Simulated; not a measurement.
A run. Input:

Input:
```yaml
crystal:
  lattice:
    - [0.0, 2.3917525919, 2.3917525919]
    - [2.3917525919, 0.0, 2.3917525919]
    - [2.3917525919, 2.3917525919, 0.0]
  atoms:
    - { symbol: B, position: [0.75, 0.75, 0.75] }
    - { symbol: As, position: [0.5, 0.5, 0.5] }
kpoints:
  mp_grid: { grid: [10, 10, 10] }
hamiltonian:
  xc: r2scan
  pseudopotentials: { kind: paw }
scf:
  occupations: { method: gaussian, width: 0.01 }
relax:
  f_tol: 0.002
  max_steps: 60
  cell: { stress_tol: 0.015 }
output: { eigenvalues: true }
```

Output (shortened):

```
Pseudopotential: B, paw, valence charge 3
Pseudopotential: As, paw, valence charge 15
Functional definition: r2SCAN
Crystal: 2 atoms, lattice volume = 27.364 Å³
Basis set: ecut = 500 eV, 725 PW (Γ), exchange–correlation on 100×100×100 points (64 copies of the dense FFT grid, shifted against one another)
Bands: 13, of which v1, the nominal top of the filled ones, is band 9 counted from 1 (8 counted from 0)
Symmetry: 24 space group operations
Space group: F-43m (ITA 216), of the structure as read, at distance tolerance 3.0e-5 Å
k-points: 47 of 1000 (time reversal used)
SCF iter   1: F=—  HF=-5021.317342 eV  |F-HF|=—  |Δ(HF+E_count)|=         —  Δρ=5.84e-3  dr2=1.05e-2  dr2_τ=9.43e-2  ethr=1.77e-3  ⟨swp⟩=5.9  Hψ=3439  notcnv=0
preconditioner: auto → none
SCF iter   2: F=—  HF=-5021.341559 eV  |F-HF|=—  |Δ(HF+E_count)|=   2.42e-2  Δρ=2.45e-3  dr2=8.69e-4  dr2_τ=1.11e-4  ethr=5.81e-5  ⟨swp⟩=3.0  Hψ=1687  notcnv=0
SCF iter   3: F=—  HF=-5021.341638 eV  |F-HF|=—  |Δ(HF+E_count)|=   7.92e-5  Δρ=1.32e-3  dr2=2.14e-4  dr2_τ=3.11e-6  ethr=4.83e-6  ⟨swp⟩=3.0  Hψ=1220  notcnv=0
SCF iter   4: F=—  HF=-5021.341701 eV  |F-HF|=—  |Δ(HF+E_count)|=   6.28e-5  Δρ=1.22e-4  dr2=2.06e-6  dr2_τ=1.13e-7  ethr=1.19e-6  ⟨swp⟩=2.0  Hψ=742  notcnv=0
SCF iter   5: F=—  HF=-5021.341701 eV  |F-HF|=—  |Δ(HF+E_count)|=   2.00e-7  Δρ=1.87e-5  dr2=4.26e-8  dr2_τ=2.22e-9  ethr=1.14e-8  ⟨swp⟩=2.0  Hψ=755  notcnv=0
SCF iter   6: F=-5021.341701 eV  HF=-5021.341701 eV  |F-HF|=1.06e-9  |Δ(HF+E_count)|=   4.60e-9  Δρ=7.69e-6  dr2=1.17e-8  dr2_τ=3.45e-10  ethr=2.37e-10  ⟨swp⟩=2.0  Hψ=2009  notcnv=0
SCF 1 converged in 6 iterations: F = -5021.341701 eV  dr2 = 1.17e-8
relax step   1: F+E_penalty+E_count = -5021.34170066 eV  Δ(F+E_penalty+E_count) = +0.000e0 eV  max|allowed force component| = 2.550e-16 eV/Å  Δτ_max = 0.0000 Å  P = +0.030 GPa  Ω = 27.364 Å³  (6 SCF iters, dr2 threshold 1.00e-7 eV, accepted)
Crystal: 2 atoms, lattice volume = 27.368 Å³
iter 1 solved again at ethr=8.70e-10 eV; its pass at ethr=3.10e-3 eV (dr2=1.57e-7 eV) is discarded
SCF iter   1: F=—  HF=-5021.341700 eV  |F-HF|=—  |Δ(HF+E_count)|=         —  Δρ=2.01e-5  dr2=1.50e-7  dr2_τ=4.64e-8  ethr=8.70e-10  ⟨swp⟩=1.0  Hψ=3578  notcnv=0
preconditioner: auto → none
SCF iter   2: F=—  HF=-5021.341701 eV  |F-HF|=—  |Δ(HF+E_count)|=   1.20e-7  Δρ=7.47e-6  dr2=1.47e-8  dr2_τ=4.67e-10  ethr=8.32e-10  ⟨swp⟩=2.0  Hψ=750  notcnv=0
SCF iter   3: F=-5021.341701 eV  HF=-5021.341701 eV  |F-HF|=9.28e-11  |Δ(HF+E_count)|=  9.80e-10  Δρ=2.36e-6  dr2=1.26e-9  dr2_τ=9.49e-11  ethr=1.28e-11  ⟨swp⟩=4.0  Hψ=1914  notcnv=0
SCF 2 converged in 3 iterations: F = -5021.341701 eV  dr2 = 1.26e-9
relax step   2: F+E_penalty+E_count = -5021.34170059 eV  Δ(F+E_penalty+E_count) = +6.859e-8 eV  max|allowed force component| = 9.946e-17 eV/Å  Δτ_max = 0.0000 Å  P = +0.008 GPa  Ω = 27.368 Å³  energy of the carried Pulay correction = -6.157e-7 eV  (3 SCF …
Crystal: 2 atoms, lattice volume = 27.368 Å³
iter 1 solved again at ethr=2.53e-8 eV; its pass at ethr=3.10e-3 eV (dr2=4.55e-6 eV) is discarded
SCF iter   1: F=—  HF=-5021.341701 eV  |F-HF|=—  |Δ(HF+E_count)|=         —  Δρ=2.44e-6  dr2=1.43e-9  dr2_τ=1.18e-10  ethr=2.53e-8  ⟨swp⟩=3.1  Hψ=5121  notcnv=0
preconditioner: auto → none
SCF iter   2: F=—  HF=-5021.341701 eV  |F-HF|=—  |Δ(HF+E_count)|=   4.38e-8  Δρ=1.19e-6  dr2=2.73e-10  dr2_τ=7.96e-12  ethr=7.97e-12  ⟨swp⟩=2.5  Hψ=1042  notcnv=0
SCF iter   3: F=—  HF=-5021.341701 eV  |F-HF|=—  |Δ(HF+E_count)|=  8.82e-11  Δρ=4.56e-7  dr2=4.39e-11  dr2_τ=3.75e-12  ethr=1.52e-12  ⟨swp⟩=2.1  Hψ=761  notcnv=0
SCF iter   4: F=-5021.341701 eV  HF=-5021.341701 eV  |F-HF|=0.00e0  |Δ(HF+E_count)|=  1.36e-11  Δρ=6.81e-8  dr2=8.15e-13  dr2_τ=8.86e-14  ethr=1.00e-12  ⟨swp⟩=4.4  Hψ=2506  notcnv=0
SCF 3 converged in 4 iterations: F = -5021.341701 eV  dr2 = 8.15e-13
relax step   3: F+E_penalty+E_count = -5021.34170059 eV  Δ(F+E_penalty+E_count) = -2.183e-10 eV  max|allowed force component| = 6.303e-17 eV/Å  Δτ_max = 0.0000 Å  P = +0.008 GPa  Ω = 27.368 Å³  stress off target by 8.43e-3 GPa  SCF on the basis re-selected at …
basis re-selected at this cell: Δ(F+E_penalty+E_count) = -2.183e-10 eV, ΔP = +0.000 GPa vs the last step
the relaxation is at rest under the 24 symmetry operations that the run kept from its start: a minimum is not shown …
SCF converged after 4 iterations
Stability not checked: this state was not tested for a lower state beside it, because too few of the mixer's solves of this state at the end of the SCF gave a …
Free energy (F): -5021.341701 eV
Harris-Foulkes:  -5021.341701 eV  (|F-HF|=0.00e0)
Internal energy: -5021.341701 eV  (E = F + TS)
E sigma→0 (E₀):  -5021.341701 eV
Fermi energy:    11.657077 eV
--- Per-component energies (eV) ---
  E_band       = -223.671916
  E_kinetic    = 151.411868
  E_local      = -1698.058472  (includes V_loc(G=0)·N_el)
  E_nonlocal   = -657.627782
  E_hartree    = 942.505994
  E_xc         = -105.605603
  E_vxc        = -125.552065  (∫ρ·V_xc dr)
  E_paw        = -1929.156306  (= ΣΔE_a)
  E_vpaw       = 214.895094  (= ΣTr[D̂ρ^β])
  E_aug_tail   = -0.000007  (compensation charges beyond the density's cutoff)
  E_vtau       = 6.247475  (kinetic-family band-sum trace: ∫τ·v_τ [+ j·A + Jᵃ·Aᵃ] dr)
  E_ewald      = -1723.335544
  E_core_change = -1.475850  (= ΣΔE_core)
  E_smearing   =  0.000000  (= −TS)
  E_closure    = 0.000000  (closes the sum)
  Σ components = -5021.341701   (vs F -5021.341701, Δ=0.00e0)
  [band-id]    e_kinetic+e_local+e_nonlocal+2·e_hartree+e_vxc+e_vpaw+e_augmentation_tail+e_vtau = -223.671901   (vs E_band -223.671916, Δ=1.47e-5)
--- Forces (eV/Å), atoms counted from 1 ---
  atom   1  B      0.00000000     0.00000000     0.00000000
  atom   2  As     0.00000000     0.00000000     0.00000000
  max |Σ_I F_I| component: 1.51e-16 eV/Å
--- Stress (GPa, compression-positive) ---
        0.008425       0.000000       0.000000
        0.000000       0.008425       0.000000
        0.000000       0.000000       0.008425
  P = ⅓ Tr σ = 0.0084 GPa (0.084 kbar)
--- Band table (eV; the first three rows and the last of 47) ---
  k-point 0: bands = ["-25.6430", "-25.6430", "-25.6430", "-25.6144", "-25.6144", "-5.1545", "10.9697", "10.9697", "10.9697", "14.4066", "14.4066", "14.4066", "16.0322"]
  k-point 1: bands = ["-25.6426", "-25.6421", "-25.6421", "-25.6144", "-25.6144", "-4.9824", "9.4998", "10.6490", "10.6490", "14.6317", "14.8303", "14.8303", "16.9249"]
  k-point 2: bands = ["-25.6418", "-25.6401", "-25.6401", "-25.6141", "-25.6141", "-4.4747", "7.0215", "10.0393", "10.0393", "14.4426", "15.5965", "15.5965", "18.6819"]
  k-point 46: bands = ["-25.6414", "-25.6329", "-25.6256", "-25.6179", "-25.6105", "-0.5667", "2.3297", "5.3878", "5.6493", "15.8546", "16.2217", "19.2353", "19.4145"]
--- Relaxed structure (2 steps of the walk, 2 accepted, 1 SCFs on fresh bases) ---
  F+E_penalty+E_count = -5021.34170059 eV   max|allowed force component| = 6.303e-17 eV/Å   (the final SCF, on the basis selected at the relaxed cell)
  cell:  # Å, volume = 27.3684 Å³
    - [0.0, 2.3918810218467086, 2.3918810218467086]
    - [2.3918810218467086, 0.0, 2.3918810218467086]
    - [2.3918810218467086, 2.3918810218467086, 0.0]
  atoms:
    - { symbol: B, position: [0.75, 0.75, 0.75] }
    - { symbol: As, position: [0.5, 0.5, 0.5] }
```

Cost: around 7 core-seconds (rough) on shared cores.

The r²SCAN relaxation kept the symmetry of its start. Spin–orbit coupling is left out wherever it is not named.

Potentials: the later of the program's two PAW sets.

The program is a plane-wave DFT code.
